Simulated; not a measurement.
Input file for the program:

Input:
```yaml
crystal:
  lattice:
    - [6.0822451038, 0.0, 0.0]
    - [0.0, 4.4480386275, 0.0]
    - [0.0, 0.0, 8.4114409584]
  atoms:
    - { symbol: Mg, position: [0.4606984255, 0.25, 0.2002400322] }
    - { symbol: Mg, position: [0.5393015745, 0.75, 0.7997599678] }
    - { symbol: Mg, position: [0.0393015745, 0.75, 0.7002400322] }
    - { symbol: Mg, position: [0.9606984255, 0.25, 0.2997599678] }
    - { symbol: Mg, position: [0.6713812087, 0.75, 0.437481012] }
    - { symbol: Mg, position: [0.3286187913, 0.25, 0.562518988] }
    - { symbol: Mg, position: [0.8286187913, 0.25, 0.937481012] }
    - { symbol: Mg, position: [0.1713812087, 0.75, 0.062518988] }
    - { symbol: Au, position: [0.2741484285, 0.25, 0.8846059326] }
    - { symbol: Au, position: [0.7258515715, 0.75, 0.1153940674] }
    - { symbol: Au, position: [0.2258515715, 0.75, 0.3846059326] }
    - { symbol: Au, position: [0.7741484285, 0.25, 0.6153940674] }
kpoints:
  mp_grid: { grid: [7, 9, 5] }
hamiltonian:
  xc: r2scan
  pseudopotentials: { kind: paw }
scf:
  occupations: { method: gaussian, width: 0.1 }
relax:
  f_tol: 0.01
  max_steps: 60
  cell: { stress_tol: 0.015 }
output: { eigenvalues: true }
```

Output (shortened):

```
Pseudopotential: Mg, paw, valence charge 10
Pseudopotential: Au, paw, valence charge 19
Functional definition: r2SCAN
Crystal: 12 atoms, lattice volume = 227.564 Å³
Basis set: ecut = 500 eV, 5753 PW (Γ), exchange–correlation on 180×144×256 points (64 copies of the dense FFT grid, shifted against one another)
Bands: 94, of which v1, the nominal top of the filled ones, is band 78 counted from 1 (77 counted from 0)
Symmetry: 8 space group operations
Space group: Pnma (ITA 62), of the structure as read, at distance tolerance 6.1e-5 Å
k-points: 60 of 315
SCF 1 converged in 8 iterations: F = -68071.454209 eV  dr2 = 3.07e-8
relax step   1: F+E_penalty+E_count = -68071.45420916 eV  Δ(F+E_penalty+E_count) = +0.000e0 eV  max|allowed force component| = 1.530e-2 eV/Å  Δτ_max = 0.0000 Å  P = +0.044 GPa  Ω = 227.564 Å³  (8 SCF iters, dr2 threshold 1.00e-7 eV, accepted)
Crystal: 12 atoms, lattice volume = 227.388 Å³
Basis set: ecut = 500 eV, 5769 PW (Γ), exchange–correlation on 180×144×256 points (64 copies of the dense FFT grid, shifted against one another)
SCF 2 converged in 6 iterations: F = -68071.460150 eV  dr2 = 1.58e-7
relax step   2: F+E_penalty+E_count = -68071.46015017 eV  Δ(F+E_penalty+E_count) = -5.941e-3 eV  max|allowed force component| = 1.276e-2 eV/Å  Δτ_max = 0.0148 Å  P = -0.036 GPa  Ω = 227.388 Å³  energy of the carried Pulay correction = +4.568e-5 eV  (6 SCF …
Crystal: 12 atoms, lattice volume = 226.627 Å³
Basis set: ecut = 500 eV, 5751 PW (Γ), exchange–correlation on 180×144×256 points (64 copies of the dense FFT grid, shifted against one another)
SCF 3 converged in 7 iterations: F = -68071.462556 eV  dr2 = 4.12e-8
relax step   3: F+E_penalty+E_count = -68071.46255573 eV  Δ(F+E_penalty+E_count) = -2.406e-3 eV  max|allowed force component| = 1.416e-2 eV/Å  Δτ_max = 0.0170 Å  P = +0.020 GPa  Ω = 226.627 Å³  energy of the carried Pulay correction = +2.445e-4 eV  (7 SCF …
Crystal: 12 atoms, lattice volume = 226.707 Å³
SCF 4 converged in 7 iterations: F = -68071.463042 eV  dr2 = 1.42e-8
relax step   4: F+E_penalty+E_count = -68071.46304188 eV  Δ(F+E_penalty+E_count) = -4.861e-4 eV  max|allowed force component| = 4.007e-3 eV/Å  Δτ_max = 0.0097 Å  P = -0.030 GPa  Ω = 226.707 Å³  energy of the carried Pulay correction = +2.235e-4 eV  (7 SCF …
Crystal: 12 atoms, lattice volume = 226.583 Å³
SCF 5 converged in 7 iterations: F = -68071.463092 eV  dr2 = 1.03e-9
relax step   5: F+E_penalty+E_count = -68071.46309178 eV  Δ(F+E_penalty+E_count) = -4.991e-5 eV  max|allowed force component| = 2.177e-3 eV/Å  Δτ_max = 0.0022 Å  P = +0.012 GPa  Ω = 226.583 Å³  energy of the carried Pulay correction = +2.559e-4 eV  (7 SCF …
Crystal: 12 atoms, lattice volume = 226.583 Å³
SCF 6 converged in 7 iterations: F = -68071.462893 eV  dr2 = 1.03e-11
relax step   6: F+E_penalty+E_count = -68071.46289269 eV  Δ(F+E_penalty+E_count) = +1.991e-4 eV  max|allowed force component| = 2.193e-3 eV/Å  Δτ_max = 0.0000 Å  P = +0.011 GPa  Ω = 226.583 Å³  stress off target by 1.61e-2 GPa  SCF on the basis re-selected at …
Crystal: 12 atoms, lattice volume = 226.599 Å³
SCF 7 converged in 7 iterations: F = -68071.462896 eV  dr2 = 2.86e-10
relax step   7: F+E_penalty+E_count = -68071.46289606 eV  Δ(F+E_penalty+E_count) = -3.371e-6 eV  max|allowed force component| = 6.793e-4 eV/Å  Δτ_max = 0.0013 Å  P = +0.001 GPa  Ω = 226.599 Å³  energy of the carried Pulay correction = -4.570e-6 eV  (7 SCF …
Crystal: 12 atoms, lattice volume = 226.599 Å³
SCF 8 converged in 6 iterations: F = -68071.462899 eV  dr2 = 1.70e-12
relax step   8: F+E_penalty+E_count = -68071.46289926 eV  Δ(F+E_penalty+E_count) = -3.201e-6 eV  max|allowed force component| = 6.582e-4 eV/Å  Δτ_max = 0.0000 Å  P = +0.001 GPa  Ω = 226.599 Å³  stress off target by 1.65e-3 GPa  SCF on the basis re-selected at …
SCF converged after 6 iterations
Stability not checked: this state was not tested for a lower state beside it, because too few of the mixer's solves of this state at the end of the SCF gave a …
Free energy (F): -68071.462899 eV
Harris-Foulkes:  -68071.462899 eV  (|F-HF|=1.46e-11)
Internal energy: -68071.444250 eV  (E = F + TS)
E sigma→0 (E₀):  -68071.453575 eV
Entropy (-TS):   -0.018649 eV (-1.554 meV/atom)
Fermi energy:    10.961374 eV
--- Per-component energies (eV) ---
  E_band       = -4224.401216
  E_kinetic    = 3023.853850
  E_local      = -21295.199186  (includes V_loc(G=0)·N_el)
  E_nonlocal   = 1052.847476
  E_hartree    = 8139.145042
  E_xc         = -1094.649341
  E_vxc        = -1556.730920  (∫ρ·V_xc dr)
  E_paw        = -41286.267144  (= ΣΔE_a)
  E_vpaw       = -1837.112906  (= ΣTr[D̂ρ^β])
  E_aug_tail   = 0.002814  (compensation charges beyond the density's cutoff)
  E_vtau       = 109.647579  (kinetic-family band-sum trace: ∫τ·v_τ [+ j·A + Jᵃ·Aᵃ] dr)
  E_ewald      = -16610.262801
  E_core_change = -0.914960  (= ΣΔE_core)
  E_smearing   = -0.018649  (= −TS)
  E_closure    = 0.000000  (closes the sum)
  Σ components = -68071.462899   (vs F -68071.462899, Δ=0.00e0)
--- Forces (eV/Å), atoms counted from 1 ---
  atom   1  Mg    -0.00014648     0.00000000     0.00013119
  atom   2  Mg     0.00014648     0.00000000    -0.00013119
  atom   3  Mg     0.00014648     0.00000000     0.00013119
  atom   4  Mg    -0.00014648     0.00000000    -0.00013119
  atom   5  Mg    -0.00008541     0.00000000    -0.00027267
  atom   6  Mg     0.00008541     0.00000000     0.00027267
  atom   7  Mg     0.00008541     0.00000000    -0.00027267
  atom   8  Mg    -0.00008541     0.00000000     0.00027267
  atom   9  Au    -0.00065825     0.00000000     0.00005388
  atom  10  Au     0.00065825     0.00000000    -0.00005388
  atom  11  Au     0.00065825     0.00000000     0.00005388
  atom  12  Au    -0.00065825     0.00000000    -0.00005388
  max |Σ_I F_I| component: 0.0 eV/Å
--- Stress (GPa, compression-positive) ---
        0.000639       0.000000       0.000000
        0.000000       0.001610       0.000000
        0.000000       0.000000       0.001652
  P = ⅓ Tr σ = 0.0013 GPa (0.013 kbar)
--- Band table (eV; the first three rows and the last of 60) ---
  k-point 0: bands = ["-97.4708", "-97.4707", "-97.4707", "-97.4707", "-67.9263", "-67.9263", "-67.9248", "-67.9247", "-67.7327", "-67.7326", "-67.7319", "-67.7319", "-48.2981", "-48.2977", "-48.2975", "-48.2972", "-48.2971", "-48.2971", "-48.2964", …
  k-point 1: bands = ["-97.4708", "-97.4707", "-97.4707", "-97.4707", "-67.9263", "-67.9263", "-67.9248", "-67.9247", "-67.7326", "-67.7326", "-67.7319", "-67.7319", "-48.2980", "-48.2978", "-48.2974", "-48.2972", "-48.2971", "-48.2971", "-48.2964", …
  k-point 2: bands = ["-97.4707", "-97.4707", "-97.4707", "-97.4707", "-67.9263", "-67.9263", "-67.9247", "-67.9247", "-67.7326", "-67.7326", "-67.7319", "-67.7319", "-48.2980", "-48.2979", "-48.2973", "-48.2973", "-48.2971", "-48.2971", "-48.2964", …
  k-point 59: bands = ["-97.4707", "-97.4707", "-97.4707", "-97.4707", "-67.9257", "-67.9257", "-67.9253", "-67.9253", "-67.7323", "-67.7323", "-67.7322", "-67.7322", "-48.2979", "-48.2979", "-48.2978", "-48.2978", "-48.2969", "-48.2969", "-48.2967", …
--- Relaxed structure (6 steps of the walk, 6 accepted, 2 SCFs on fresh bases) ---
  F+E_penalty+E_count = -68071.46289926 eV   max|allowed force component| = 6.582e-4 eV/Å   (the final SCF, on the basis selected at the relaxed cell)
  cell:  # Å, volume = 226.5991 Å³
    - [5.993589900324149, 0.0, 0.0]
    - [0.0, 4.4974846679458, 2.5919416044805437e-18]
    - [0.0, 4.901478066965968e-18, 8.406233452785184]
  atoms:
    - { symbol: Mg, position: [0.4617369071268385, 0.24999999999999997, 0.20402052839162996] }
    - { symbol: Mg, position: [0.5382630928731615, 0.7499999999999999, 0.7959794716083698] }
    - { symbol: Mg, position: [0.03826309287316155, 0.7499999999999999, 0.7040205283916299] }
    - { symbol: Mg, position: [0.9617369071268383, 0.24999999999999997, 0.29597947160837] }
    - { symbol: Mg, position: [0.6765937737125975, 0.7499999999999999, 0.43719586478556927] }
    - { symbol: Mg, position: [0.3234062262874025, 0.24999999999999997, 0.5628041352144306] }
    - { symbol: Mg, position: [0.8234062262874027, 0.24999999999999997, 0.937195864785569] }
    - { symbol: Mg, position: [0.17659377371259752, 0.7499999999999999, 0.06280413521443068] }
    - { symbol: Au, position: [0.275979039363344, 0.24999999999999997, 0.8861476306469909] }
    - { symbol: Au, position: [0.724020960636656, 0.7499999999999999, 0.11385236935300902] }
    - { symbol: Au, position: [0.224020960636656, 0.7499999999999999, 0.3861476306469908] }
    - { symbol: Au, position: [0.775979039363344, 0.24999999999999997, 0.6138523693530088] }
```

Cost: around 11 core-minutes (rough) on shared cores.

The first step of the workflow began from a Materials Project structure, measured or hypothetical; the Crystallography Open Database files this formula in space group No. 62, but the cells were not matched. Its standing as an ambient phase is unchecked. The r²SCAN relaxation kept the symmetry of its start; whether a distortion lowers the energy is not shown. Spin–orbit coupling is left out wherever it is not named.

Potentials: the later of the program's two PAW sets.

The program is a plane-wave DFT code.
